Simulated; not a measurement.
NiSi (space group P2_13)

```xyz
8
Lattice="4.4681 0.0000 0.0000 0.0000 4.4681 0.0000 0.0000 0.0000 4.4681" Properties=species:S:1:pos:R:3 pbc="T T T"
Si     2.9201     0.6860     1.5480
Si     3.7820     3.7820     3.7820
Si     0.6860     1.5480     2.9201
Si     1.5480     2.9201     0.6860
Ni     1.5681     3.8021     2.9000
Ni     0.6659     0.6659     0.6659
Ni     3.8021     2.9000     1.5681
Ni     2.9000     1.5681     3.8021
```

The slice is a {100} plane (indices of the conventional cell) through the point (0.851, 0.649, 0.351) (fractional), spanned by u = [100] and v = [010] in vectors of this cell: u (4.47 Å) and v (4.47 Å, at 90° to u). It covers one period; positions are fractions (u, v).

Calculation: PBEsol (plane waves to 420 eV, PAW, scalar-relativistic). k mesh 11×11×11. Inside the PAW spheres the values are not all-electron values, and peaks at nuclei hang on which shells count as valence. NiSi is run without spin polarisation. NiSi was relaxed with its symmetry unable to fall. This structure of NiSi comes from the Materials Project and wasn't matched to a measured cell, so whether it has been observed is unchecked; the measured ambient cells at hand have space group No. 62.

Three fields on this plane, each scaled to ten steps between its own extremes (0 low, 9 high; the total valence density on a logarithmic scale, the potential cut 8 eV below its top; x marks points blanked near nuclei; v = 0 in the bottom row):

Map A
```
|xxxxxxxx76566xxxxxxx54456xxxxxxx|
|xxxxxxx8655566xxxxx4444458xxxxxx|
|xxxxxxx76555555xxx43333347xxxxxx|
|xxxxxx865445554443322222468xxxxx|
|xxxxxx654444444332211112347xxxxx|
|xxxx8654444444322110011234689xxx|
|xx86544444444332110001223567899x|
|76544444444443221100112345677887|
|654333445555443211112234xxxx8876|
|5543344556655432212234xxxxxxxx76|
|654444566777654322334xxxxxxxxxx7|
|65444567888876543344xxxxxxxxxxxx|
|x65555789xx987554456xxxxxxxxxxxx|
|x6555679xxxx9865556xxxxxxxxxxxxx|
|x665568xxxxxx876566xxxxxxxxxxxxx|
|x655568xxxxxx876566xxxxxxxxxxxxx|
|x655567xxxxxx765566xxxxxxxxxxxxx|
|x6544567xxxx8655556xxxxxxxxxxxxx|
|x54333456xx765444567xxxxxxxxxxxx|
|64322223455544334456xxxxxxxxxxxx|
|542111112333333334456xxxxxxxxxx6|
|54210000112222333445566xxxxxxx76|
|54320000001123333444555667x78776|
|65431000001123344444445556677777|
|xx75321000123445555544444567899x|
|xxxx6421112344566655544445689xxx|
|xxxxxx532233456777665444457xxxxx|
|xxxxxx753334567777765544468xxxxx|
|xxxxxxx64445677xxx77655557xxxxxx|
|xxxxxxx8655567xxxxx7655568xxxxxx|
|xxxxxxxx65566xxxxxxx65556xxxxxxx|
|xxxxxxxx76566xxxxxxx65556xxxxxxx|
```

Map B
```
|xxxxxxxx24688xxxxxxx88752xxxxxxx|
|xxxxxxx0246788xxxxx7776421xxxxxx|
|xxxxxxx12467887xxx66665421xxxxxx|
|xxxxxx013567777655554444311xxxxx|
|xxxxxx123566766554333333321xxxxx|
|xxxx0013456666544332333444321xxx|
|xx00013445566554322223455655421x|
|21112334555555433222334677887543|
|433333444555544332233457xxxx9875|
|6544333444444443333455xxxxxxxx98|
|865433333333333344456xxxxxxxxxx9|
|87643322222222334567xxxxxxxxxxxx|
|x86532211xx112234678xxxxxxxxxxxx|
|x8753211xxxx1123468xxxxxxxxxxxxx|
|x875311xxxxxx113478xxxxxxxxxxxxx|
|x875311xxxxxx012479xxxxxxxxxxxxx|
|x875310xxxxxx012468xxxxxxxxxxxxx|
|x8642100xxxx0012468xxxxxxxxxxxxx|
|x86421000xx000124679xxxxxxxxxxxx|
|97642100000000124568xxxxxxxxxxxx|
|875321100000012234678xxxxxxxxxx9|
|75432111001112233456788xxxxxxx98|
|54322111111222333445677899x99976|
|21111111222333444445566778877543|
|xx00001123344455555555666654322x|
|xxxx0001234556666666655554321xxx|
|xxxxxx012455677777776655421xxxxx|
|xxxxxx002456788999887765310xxxxx|
|xxxxxxx02467889xxx99876521xxxxxx|
|xxxxxxx0246789xxxxx9987521xxxxxx|
|xxxxxxxx24688xxxxxxx98752xxxxxxx|
|xxxxxxxx24688xxxxxxx98752xxxxxxx|
```

Map C
```
|xxxxxxxx45531xxxxxxx24665xxxxxxx|
|xxxxxxx2565420xxxxx1356663xxxxxx|
|xxxxxxx46665310xxx02467764xxxxxx|
|xxxxxx256776432111245677762xxxxx|
|xxxxxx567776654334456788765xxxxx|
|xxxx2567787766555566778776541xxx|
|xx34567787777777777777766554321x|
|45667788777777777877765432222334|
|567888877767777888775420xxxx0124|
|5678887766666778887531xxxxxxxx02|
|357887765555567887641xxxxxxxxxx0|
|14677765433456777752xxxxxxxxxxxx|
|x25676542xx235677640xxxxxxxxxxxx|
|x1466542xxxx2456653xxxxxxxxxxxxx|
|x046653xxxxxx356652xxxxxxxxxxxxx|
|x045653xxxxxx356652xxxxxxxxxxxxx|
|x046654xxxxxx456652xxxxxxxxxxxxx|
|x2567653xxxx3567763xxxxxxxxxxxxx|
|x36777654xx356777641xxxxxxxxxxxx|
|25788876655567788753xxxxxxxxxxxx|
|468999887777778887642xxxxxxxxxx1|
|57899999888888888876420xxxxxxx13|
|67889999999888888777653200x01235|
|56678999999988777777766544333344|
|xx35689999988766666777776655432x|
|xxxx3678999876544456778877642xxx|
|xxxxxx678887643223356788875xxxxx|
|xxxxxx367876431000235677763xxxxx|
|xxxxxxx46765310xxx01357764xxxxxx|
|xxxxxxx3565420xxxxx0246663xxxxxx|
|xxxxxxxx55531xxxxxxx24665xxxxxxx|
|xxxxxxxx45531xxxxxxx24565xxxxxxx|
```

### Question
Assign the maps to these fields: electron localisation function (ELF); valence electron density; electrostatic potential energy of an electron, from the cell's mean.

### Answer
A is the valence electron density; B is the electron localisation function (ELF); C is the electrostatic potential energy of an electron, from the cell's mean.
